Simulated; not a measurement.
Input file for the program:

Input:
```yaml
crystal:
  lattice:
    - [3.770587992, 0.0, 0.0]
    - [0.0, 3.770587992, 0.0]
    - [0.0, 0.0, 3.770587992]
  atoms:
    - { symbol: Al, position: [0.0, 0.0, 0.0] }
    - { symbol: Ni, position: [0.0, 0.5, 0.5] }
    - { symbol: Ni, position: [0.5, 0.0, 0.5] }
    - { symbol: Ni, position: [0.5, 0.5, 0.0] }
    - { symbol: B, position: [0.5, 0.5, 0.5] }
kpoints:
  mp_grid: { grid: [11, 11, 11] }
hamiltonian:
  xc: r2scan
  pseudopotentials: { paw: { folder: ./paw }, kind: paw }
scf:
  occupations: { method: gaussian, width: 0.05 }
checkpoint: { read: metal.run }
output: { write_density: true, elf: true, volumetric_format: npy }
basis: { fft_grid_basis: typed }
```

Output (shortened):

```
Pseudopotential: Al, paw, valence charge 3
Pseudopotential: Ni, paw, valence charge 18
Pseudopotential: B, paw, valence charge 3
Functional definition: r2SCAN
Crystal: 5 atoms, lattice volume = 53.608 Å³
Basis set: ecut = 500 eV, 1357 PW (Γ), exchange–correlation on 120×120×120 points (64 copies of the dense FFT grid, shifted against one another)
Bands: 36, of which v1, the nominal top of the filled ones, is band 30 counted from 1 (29 counted from 0)
Symmetry: 48 space group operations
Space group: Pm-3m (ITA 221), of the structure as read, at distance tolerance 3.8e-5 Å
k-points: 56 of 1331
Stability of the state it starts from, as read at its close in the unpolarized treatment …
iter 1 solved again at ethr=1.52e-8 eV; its pass at ethr=3.10e-3 eV (dr2=9.11e-6 eV) is discarded
SCF iter   1: F=—  HF=-18234.331125 eV  |F-HF|=—  |Δ(HF+E_count)|=         —  Δρ=3.77e-7  dr2=3.83e-11  dr2_τ=9.63e-13  ethr=1.52e-8  ⟨swp⟩=3.7  Hψ=14427  notcnv=0
preconditioner: auto → Kerker (q_TF=auto, 2.780 Å⁻¹)
SCF iter   2: F=-18234.331125 eV  HF=-18234.331125 eV  |F-HF|=4.37e-11  |Δ(HF+E_count)|=   4.23e-9  Δρ=4.54e-7  dr2=5.65e-11  dr2_τ=2.14e-12  ethr=1.00e-12  ⟨swp⟩=6.6  Hψ=8631  notcnv=0
SCF 1 converged in 2 iterations: F = -18234.331125 eV  dr2 = 5.65e-11
SCF converged after 2 iterations
Free energy (F): -18234.331125 eV
Harris-Foulkes:  -18234.331125 eV  (|F-HF|=4.37e-11)
Internal energy: -18234.327818 eV  (E = F + TS)
E sigma→0 (E₀):  -18234.329471 eV
Entropy (-TS):   -0.003307 eV (-0.661 meV/atom)
Fermi energy:    14.680368 eV
--- Per-component energies (eV) ---
  E_band       = -1074.006540
  E_kinetic    = 1099.768336
  E_local      = -10720.908753  (includes V_loc(G=0)·N_el)
  E_nonlocal   = -325.563387
  E_hartree    = 5648.803940
  E_xc         = -396.014354
  E_vxc        = -559.886877  (∫ρ·V_xc dr)
  E_paw        = -5566.255010  (= ΣΔE_a)
  E_vpaw       = -1901.855043  (= ΣTr[D̂ρ^β])
  E_aug_tail   = 0.001458  (compensation charges beyond the density's cutoff)
  E_vtau       = 36.828789  (kinetic-family band-sum trace: ∫τ·v_τ [+ j·A + Jᵃ·Aᵃ] dr)
  E_ewald      = -7973.181295
  E_core_change = -0.978753  (= ΣΔE_core)
  E_smearing   = -0.003307  (= −TS)
  E_closure    =  0.000000  (closes the sum)
  Σ components = -18234.331125   (vs F -18234.331125, Δ=0.00e0)
  [band-id]    e_kinetic+e_local+e_nonlocal+2·e_hartree+e_vxc+e_vpaw+e_augmentation_tail+e_vtau = -1074.007597   (vs E_band -1074.006540, Δ=-1.06e-3)
--- Band table (eV; the first three rows and the last of 56) ---
  k-point 0: bands = ["-92.4678", "-92.4535", "-92.4535", "-51.7266", "-51.7266", "-51.7266", "-51.1950", "-51.1950", "-51.1950", "-51.1870", "-51.1870", "-51.1870", "2.3870", "7.4096", "10.8772", "10.8772", "10.8772", "11.1044", "11.1044", "11.9650", …
  k-point 1: bands = ["-92.4675", "-92.4537", "-92.4535", "-51.7265", "-51.7265", "-51.7263", "-51.1953", "-51.1949", "-51.1949", "-51.1872", "-51.1872", "-51.1871", "2.4683", "7.4289", "10.8619", "10.8619", "10.8711", "10.8947", "11.1601", "11.7015", …
  k-point 2: bands = ["-92.4668", "-92.4545", "-92.4535", "-51.7262", "-51.7262", "-51.7256", "-51.1961", "-51.1946", "-51.1946", "-51.1879", "-51.1879", "-51.1872", "2.7074", "7.4434", "10.1995", "10.8180", "10.8180", "10.9432", "11.3194", "11.4301", …
  k-point 55: bands = ["-92.4584", "-92.4581", "-92.4581", "-51.7929", "-51.6880", "-51.6880", "-51.2240", "-51.2239", "-51.2239", "-51.1620", "-51.1620", "-51.1619", "6.7863", "7.9269", "7.9269", "8.0993", "8.9910", "11.6261", "11.8066", "11.8066", …
```

Cost: about 7 core-seconds (a rough figure) on shared cores.

The start of the workflow was typed in or built on a structure type; neither database checked (COD, Materials Project) lists it. Its standing as an ambient phase is unchecked. Symmetry was held in the r²SCAN relaxation; its stability against distortions is not shown here. No spin polarisation was allowed.

Potentials: the earlier of the program's two PAW sets. The files were generated under PBE; for other functionals the program regenerates the frozen cores, and for LDA and PBEsol the local potential too.

The program is a plane-wave DFT code.
